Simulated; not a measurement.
Relaxed four-layer slab of WSe₂, with a wide vacuum gap along c (space group P-3m1):

```xyz
12
Lattice="3.2492 0.0000 0.0000 -1.6246 2.8139 0.0000 0.0000 0.0000 34.5641" Properties=species:S:1:pos:R:3 pbc="T T T"
W      1.6246     0.9380    31.3584
W      0.0000     1.8759     3.2057
W      1.6246     0.9380     9.6117
W      0.0000     1.8759    24.9524
Se     0.0000     1.8759    33.0254
Se     1.6246     0.9380     1.5387
Se     0.0000     1.8759    11.2755
Se     1.6246     0.9380    23.2886
Se     1.6246     0.9380    26.6199
Se     0.0000     1.8759     7.9442
Se     1.6246     0.9380     4.8727
Se     0.0000     1.8759    29.6914
```

A phonon eigenvector at Γ is frozen into this cell: atom i moves by Q times the vector below, so Q is the largest atomic displacement, in Å. The cell is held.

```csv
atom,x,y,z
W1,0.000,0.000,0.989
W2,0.000,0.000,0.989
W3,0.000,0.000,-0.989
W4,0.000,0.000,-0.989
Se5,0.000,0.000,1.000
Se6,0.000,0.000,1.000
Se7,0.000,0.000,-1.000
Se8,0.000,0.000,-1.000
Se9,0.000,0.000,-0.966
Se10,0.000,0.000,-0.966
Se11,0.000,0.000,0.965
Se12,0.000,0.000,0.965
```

Method: LDA (plane waves to 420 eV, PAW, scalar-relativistic). k mesh 9×9×1 (Γ-centred), Fermi-Dirac smearing 0.05 eV. Energies are smeared free energies. Spin-orbit coupling is left out, though W is heavy. This slab cell comes from the Materials Project and isn't bulk WSe2, whose measured ambient cells have space group No. 194. WSe2 is run without spin polarisation. WSe2 was relaxed with its symmetry unable to fall. ΔE is measured from the undisplaced structure.

```csv
Q (Å),ΔE (meV/cell)
-0.2800,179.1
-0.2333,115.9
-0.1867,69.9
-0.1400,37.5
-0.0933,withheld
-0.0467,3.9
0.0000,0.0
0.0467,3.9
0.0933,withheld
0.1400,37.5
0.1867,69.9
0.2333,115.9
0.2800,179.1
```

**Question.** Fit an even polynomial form (powers 2, 4) to the given rows and predict ΔE at Q = -0.0933.

**Answer.** Least squares on the 11 given rows: ΔE = (1783)·Q² + (6394)·Q⁴, in meV/cell with Q in Å; root-mean-square residual 0.06 meV/cell. At -0.0933 the fit gives 16.0 meV/cell; the calculation gives 16.1 meV/cell, so the interpolation is off by -0.1 (-0.6 %). The quadratic term alone would give 15.5 meV/cell.

(For displaced atoms, the force is minus the slope of the energy, and its curvature is a force constant, which sets phonon frequencies.)
